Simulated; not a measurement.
**Pressure gauges and gaskets: equation-of-state parameters at work**

Bulk modulus and its pressure derivative give the pressure that a small compression needs; a soft, simple solid makes a sensitive pressure gauge, a stiff one a good anvil or seat.

The yardstick is MgO. Hydrostatic compression by 5 % of the volume (V₀/V = 1.0526), no change of phase.

Methods, by column: B₀, B₀′: r²SCAN, Birch–Murnaghan fit of energy against volume; volume per atom: r²SCAN, relaxed cell.

Definitions used: linear estimate = B₀ × compression; P = (B₀/B₀′)[(V₀/V)^B₀′ − 1]; modulus under load = B₀ + B₀′P; relative pressure = P/P_ref.

```tsv
crystal	B₀ (GPa)	B₀′	V (Å³/atom)	linear estimate (GPa)	Murnaghan pressure (GPa)	modulus there (GPa)	pressure (relative)
ZrO2 (Pnma, oP12)	219	7.9	10.12	11	13.84	328	1.45
Ba2CaMoO6 (Fm-3m, cF40)	123	4.8	14.77	6.2	7.149	157	0.75
MgO (rock salt), reference	167	4.1	9.29	8.4	9.527	206	1.00
InOF (Fddd, oF48)	158	4.6	12.62	7.9	9.134	200	0.96
```

Runs started from generated or typed cells of the structure named: MgO. Whether these are the forms stable at ambient conditions was not checked: Ba2CaMoO6 (Fm-3m, cF40); InOF (Fddd, oF48). No claim is made that these are known or stable phases: ZrO2 (Pnma, oP12). Over 15 meV/atom above the lowest phase of their formula at hand: ZrO2 (Pnma, oP12) (89 meV/atom, r²SCAN). Spin–orbit coupling is left out unless named.

Arithmetic for Ba2CaMoO6 (Fm-3m, cF40):

- linear estimate: 123 × 5/100 = 6.2 GPa
- P = (123/4.8) × (1.0526^4.8 − 1) = 7.149 GPa
- modulus there: 123 + 4.8 × 7.149 = 157 GPa
- relative pressure: 7.149/9.527 = 0.75

Worked for MgO:

linear estimate: 167 × 5/100 = 8.4 GPa; P = (167/4.1) × (1.0526^4.1 − 1) = 9.527 GPa; modulus there: 167 + 4.1 × 9.527 = 206 GPa.

By relative pressure (highest first): ZrO2 (Pnma, oP12) (1.45 ± 0.074), MgO (1.00 ± 0.051) ≈ InOF (Fddd, oF48) (0.96 ± 0.049), Ba2CaMoO6 (Fm-3m, cF40) (0.75 ± 0.038). The ± follows from allowances picked for this note (B₀ 5 %, B₀′ 0.4), carried to first order and added in quadrature, each row's own inputs moving alone; ≈ joins neighbours closer than their two ± added in quadrature.

B₀′ is the least certain number of such a fit, often by half a unit. The 7.9 of ZrO2 (Pnma, oP12) is unusually high for a dense oxide and may come from the fit rather than the crystal: take its B₀′, and with it its Murnaghan pressure, relative pressure and modulus under load, as doubtful by more than the allowance above. Where several phases of a formula are at hand, those over 0.1 eV/atom above the lowest were not drawn (by r²SCAN where it compared them, else by the largest value; a layered or molecular lowest phase counts only with a dispersion term); other phases could lie lower still. Rows were sampled with a lean to familiar crystals, related or not, whatever their agreement with measurement; tables with many equal figures were not kept. Limits of the draw: no layered crystals, B₀′ of 2 to 8; no unfamiliar magnets, and cubic perovskites only if shown or known to be stable. As a rule kept out of such tables: 4f compounds, open-shell compounds run without a Hubbard term, cells found unstable in the tests at hand, cells close to a higher symmetry, and runs set to a pressure or over 12 % in volume from the crystal's fullest run.
